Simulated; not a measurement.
ZrCu:
```
ZrCu
1.0
    3.25365     0.00000     0.00000
    0.00000     3.25365     0.00000
    0.00000     0.00000     3.25365
Zr Cu
1 1
Direct
  0.50000   0.50000   0.50000
  0.00000   0.00000   0.00000
```

Relaxed with r²SCAN.

Decompose the optical modes at the zone centre into irreducible representations, and say which are infrared and Raman allowed.

Point group m-3m: Γ_opt = T1u. Infrared: T1u. Raman: none.

Assign frequencies (DFPT, r²SCAN (plane waves, PAW)).

T1u 157 cm⁻¹.

Space group Pm-3m (CsCl type). The first step of the workflow began from a Materials Project structure, measured or hypothetical; the Crystallography Open Database copy checked does not list it. Its standing as an ambient phase is unchecked. Symmetry was held in the r²SCAN relaxation; whether a distortion lowers the energy is not shown. No spin polarisation was allowed. As this level gives no gap, phonon frequencies hold no LO–TO term and depend on the k-mesh and smearing (Fermi–Dirac, 0.1 eV here).

Potentials: the later of the program's two PAW sets.
